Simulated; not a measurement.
An input:

Input:
```yaml
crystal:
  lattice:
    - [2.8915938244, 0.0, 0.0]
    - [0.0, 5.1537168123, 0.0]
    - [-0.0010167731, 0.0, 3.1188299778]
  atoms:
    - { symbol: Hg, position: [0.0003403784, 0.25, 0.7500309825] }
    - { symbol: Hg, position: [0.9996596216, 0.75, 0.2499690175] }
kpoints:
  mp_grid: { grid: [14, 8, 13] }
  band_path:
    path:
      - [[0.0, 0.0, 0.0], [0.0, 0.5, 0.0], [0.0, 0.5, 0.5], [0.0, 0.0, 0.5], [0.0, 0.0, 0.0], [-0.5, 0.0, 0.5], [-0.5, 0.5, 0.5], [0.0, 0.5, 0.0], [-0.5, 0.5, 0.0], [-0.5, 0.0, 0.0], [0.0, 0.0, 0.0]]  # Γ-Z-D-B-Γ-A-E-Z-C_2-Y_2-Γ
    npoints: 11
basis: { xc_grid: 2 }
hamiltonian:
  xc: lda
  pseudopotentials: { kind: paw }
scf:
  n_extra_bands: 8
  convergence: { dr2_threshold: 0.0000000001 }
  occupations: { method: gaussian, width: 0.1 }
checkpoint: { write: metal.run }
output:
  forces: true
  stress: true
  eigenvalues: true
  cutoff_correction: 700 eV
  dos:
    e_range: [-15.0, 12.0]
    de: 0.05
    nscf_kmesh: { grid: [21, 12, 20] }
    projected: { site_lists: { cell: [Hg] } }
```

How many symmetry operations and irreducible k-points will the run report?

4 operations, 460 of 1456 k-points.

With a cutoff of 420 eV, how many plane waves at Γ?

903.

It took very roughly 80 core-seconds on shared server cores.

Space group Cmmm. The first step of the workflow began from a Materials Project structure, measured or hypothetical; the Crystallography Open Database copy checked does not list it. It is not the usual solid phase (space group No. 166). The cell keeps a stress of up to 0.3 GPa. The cell was relaxed with LDA under the symmetry of its start; its stability against distortions is not shown here. The substance is a gas or liquid at ambient conditions. Point labels and valley counts follow the cell and symmetry of the run, lower than the named group. Scalar-relativistic: spin–orbit coupling is off unless named, which matters more the heavier the elements.

Potentials: the later of the program's two PAW sets.

The program is a plane-wave DFT code.
